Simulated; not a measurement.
A run. Input:

Input:
```yaml
crystal:
  lattice:
    - [-2.4070552183, 2.4070552183, 8.8307186085]
    - [2.4070552183, -2.4070552183, 8.8307186085]
    - [2.4070552183, 2.4070552183, -8.8307186085]
  atoms:
    - { symbol: Ba, position: [0.5, 0.0, 0.5] }
    - { symbol: Ba, position: [0.0, 0.5, 0.5] }
    - { symbol: Ba, position: [0.3148947357, 0.3148947357, 0.0] }
    - { symbol: Ba, position: [0.6851052643, 0.6851052643, 0.0] }
    - { symbol: As, position: [0.1319803573, 0.1319803573, 0.0] }
    - { symbol: As, position: [0.8680196427, 0.8680196427, 0.0] }
kpoints:
  mp_grid: { grid: [12, 12, 12] }
  band_path:
    path:
      - [[0.0, 0.0, 0.0], [0.0, 0.0, 0.5], [0.25, 0.25, 0.25], [0.0, 0.5, 0.0], [0.0, 0.0, 0.0], [0.5, 0.5, -0.5], [0.2685746236, 0.7314253764, -0.2685746236]]  # Γ-X-P-N-Γ-M-S
      - [[-0.2685746236, 0.2685746236, 0.2685746236], [0.0, 0.0, 0.0]]  # S_0-Γ
      - [[0.0, 0.0, 0.5], [-0.0371492473, 0.0371492473, 0.5]]  # X-R
      - [[0.5, 0.5, -0.0371492473], [0.5, 0.5, -0.5]]  # G-M
    npoints: 12
basis: { xc_grid: 2 }
hamiltonian:
  xc: lda
  pseudopotentials: { kind: paw }
scf:
  n_extra_bands: 12
  convergence: { dr2_threshold: 0.0000000001 }
  occupations: { method: gaussian, width: 0.05 }
checkpoint: { write: metal.run }
output:
  forces: true
  stress: true
  eigenvalues: true
  cutoff_correction: 700 eV
  dos:
    e_range: [-15.0, 12.0]
    de: 0.05
    nscf_kmesh: { grid: [18, 18, 18] }
    projected: { site_lists: { cell: [As, Ba] } }
```

Output (shortened):

```
basis.fft_grid_basis auto: the FFT boxes are laid along the combinations [[1, 0, 1], [0, 1, 1], [0, 0, 1]] of the cell's own vectors, 4.814, 4.814 and 9.464 Å …
Pseudopotential: Ba, paw, valence charge 10
Pseudopotential: As, paw, valence charge 15
Functional definition: SPW92
Crystal: 6 atoms, lattice volume = 204.658 Å³
Basis set: ecut = 420 eV, 4001 PW (Γ), FFT grids on a1+a3, a2+a3, a3, exchange–correlation on 72×72×128 points (8 copies of the dense FFT grid, shifted against one another)
Bands: 47, of which v1, the nominal top of the filled ones, is band 35 counted from 1 (34 counted from 0)
Symmetry: 16 space group operations
Space group: I4/mmm (ITA 139), of the structure as read, at distance tolerance 5.9e-5 Å
k-points: 163 of 1728
SCF iter   1: F=—  HF=-32671.230739 eV  |F-HF|=—  |Δ(HF+E_count)|=         —  Δρ=4.05e-3  dr2=3.19e-2  ethr=1.77e-3  ⟨swp⟩=12.3  Hψ=44613  notcnv=0  defer=102
preconditioner: auto → Kerker (q_TF=auto, 2.282 Å⁻¹)
SCF iter   2: F=—  HF=-32671.226969 eV  |F-HF|=—  |Δ(HF+E_count)|=   3.77e-3  Δρ=2.37e-3  dr2=1.32e-2  ethr=4.56e-5  ⟨swp⟩=1.4  Hψ=9137  notcnv=0  defer=572
SCF iter   3: F=—  HF=-32671.225293 eV  |F-HF|=—  |Δ(HF+E_count)|=   1.68e-3  Δρ=3.72e-4  dr2=7.24e-4  ethr=1.88e-5  ⟨swp⟩=2.1  Hψ=8316  notcnv=0  defer=572
SCF iter   4: F=—  HF=-32671.225163 eV  |F-HF|=—  |Δ(HF+E_count)|=   1.30e-4  Δρ=1.62e-4  dr2=9.26e-5  ethr=1.03e-6  ⟨swp⟩=2.0  Hψ=12373  notcnv=0  defer=572
SCF iter   5: F=—  HF=-32671.225133 eV  |F-HF|=—  |Δ(HF+E_count)|=   2.98e-5  Δρ=5.31e-5  dr2=7.08e-6  ethr=1.32e-7  ⟨swp⟩=2.1  Hψ=11836  notcnv=0  defer=572
SCF iter   6: F=—  HF=-32671.225136 eV  |F-HF|=—  |Δ(HF+E_count)|=   2.73e-6  Δρ=1.17e-5  dr2=5.45e-7  ethr=1.01e-8  ⟨swp⟩=2.0  Hψ=12451  notcnv=0  defer=572
SCF iter   7: F=—  HF=-32671.225182 eV  |F-HF|=—  |Δ(HF+E_count)|=   4.57e-5  Δρ=3.70e-6  dr2=8.01e-8  ethr=7.79e-10  ⟨swp⟩=2.0  Hψ=11831  notcnv=0  defer=572
SCF iter   8: F=—  HF=-32671.225182 eV  |F-HF|=—  |Δ(HF+E_count)|=   6.60e-9  Δρ=7.99e-7  dr2=4.44e-9  ethr=1.14e-10  ⟨swp⟩=2.0  Hψ=7960  notcnv=0  defer=572
SCF iter  10: F=-32671.225182 eV  HF=-32671.225182 eV  |F-HF|=7.28e-12  |Δ(HF+E_count)|=  6.91e-11  Δρ=5.47e-8  dr2=1.70e-11  ethr=1.00e-12  ⟨swp⟩=11.6  Hψ=37767  notcnv=0
SCF 1 converged in 10 iterations: F = -32671.225182 eV  dr2 = 1.70e-11
NSCF: frozen V_eff on 112 k-points
NSCF: frozen V_eff on 480 k-points
SCF converged after 10 iterations
Free energy (F): -32671.225182 eV
Harris-Foulkes:  -32671.225182 eV  (|F-HF|=7.28e-12)
Internal energy: -32671.221629 eV  (E = F + TS)
E sigma→0 (E₀):  -32671.223406 eV
Entropy (-TS):   -0.003553 eV (-0.592 meV/atom)
Estimated correction to a cutoff of 700 eV: -0.002264 eV
Fermi energy:    9.773180 eV
--- Per-component energies (eV) ---
  E_band       = -630.956712
  E_kinetic    = 889.944835
  E_local      = -5278.401707  (includes V_loc(G=0)·N_el)
  E_nonlocal   = -1088.780249
  E_hartree    = 2628.291346
  E_xc         = -829.472173
  E_vxc        = -708.014608  (∫ρ·V_xc dr)
  E_paw        = -23739.355263  (= ΣΔE_a)
  E_vpaw       = 297.712350  (= ΣTr[D̂ρ^β])
  E_aug_tail   = 0.000009  (compensation charges beyond the density's cutoff)
  E_ewald      = -5258.728949
  E_core_change = 5.280523  (= ΣΔE_core)
  E_smearing   = -0.003553  (= −TS)
  E_closure    =  0.000000  (closes the sum)
  Σ components = -32671.225182   (vs F -32671.225182, Δ=0.00e0)
  [band-id]    e_kinetic+e_local+e_nonlocal+2·e_hartree+e_vxc+e_vpaw+e_augmentation_tail = -630.956678   (vs E_band -630.956712, Δ=3.37e-5)
--- Forces (eV/Å), atoms counted from 1 ---
  atom   1  Ba     0.00000000     0.00000000     0.00000000
  atom   2  Ba     0.00000000     0.00000000     0.00000000
  atom   3  Ba     0.00000000     0.00000000     0.00065242
  atom   4  Ba     0.00000000     0.00000000    -0.00065242
  atom   5  As     0.00000000     0.00000000     0.00049033
  atom   6  As     0.00000000     0.00000000    -0.00049033
  max |Σ_I F_I| component: 2.17e-19 eV/Å
--- Stress (GPa, compression-positive) ---
       -0.004768       0.000000       0.000000
        0.000000      -0.004768       0.000000
        0.000000       0.000000       0.001665
  P = ⅓ Tr σ = -0.0026 GPa (-0.026 kbar)
--- Band table (eV; the first three rows and the last of 163) ---
  k-point 0: bands = ["-25.0386", "-25.0386", "-25.0373", "-25.0373", "-25.0320", "-25.0320", "-25.0320", "-25.0320", "-25.0299", "-25.0298", "-18.8670", "-18.6795", "-18.6100", "-18.2718", "-4.7993", "-4.7993", "-4.5395", "-4.0674", "-3.9341", "-3.9341", …
  k-point 1: bands = ["-25.0386", "-25.0386", "-25.0373", "-25.0373", "-25.0321", "-25.0321", "-25.0320", "-25.0320", "-25.0299", "-25.0298", "-18.8484", "-18.6757", "-18.6119", "-18.2919", "-4.8373", "-4.6798", "-4.5288", "-4.0703", "-3.9549", "-3.9018", …
  k-point 2: bands = ["-25.0386", "-25.0386", "-25.0373", "-25.0373", "-25.0321", "-25.0321", "-25.0320", "-25.0320", "-25.0298", "-25.0298", "-18.7972", "-18.6649", "-18.6172", "-18.3460", "-4.9349", "-4.4883", "-4.3430", "-4.0919", "-4.0113", "-3.8157", …
  k-point 162: bands = ["-25.0386", "-25.0386", "-25.0373", "-25.0373", "-25.0321", "-25.0321", "-25.0320", "-25.0320", "-25.0299", "-25.0297", "-18.8632", "-18.6920", "-18.6013", "-18.2718", "-4.8030", "-4.8030", "-4.4853", "-3.9166", "-3.9166", "-3.9150", …
```

Cost: roughly 7 core-minutes on shared cores.

The workflow started from an entry of the Crystallography Open Database (COD). Its standing as an ambient phase is unchecked. Symmetry was held in the LDA relaxation; its stability against distortions is not shown here. Scalar-relativistic: spin–orbit coupling is off unless named, which matters more the heavier the elements.

Potentials: the later of the program's two PAW sets.

The program is a plane-wave DFT code.
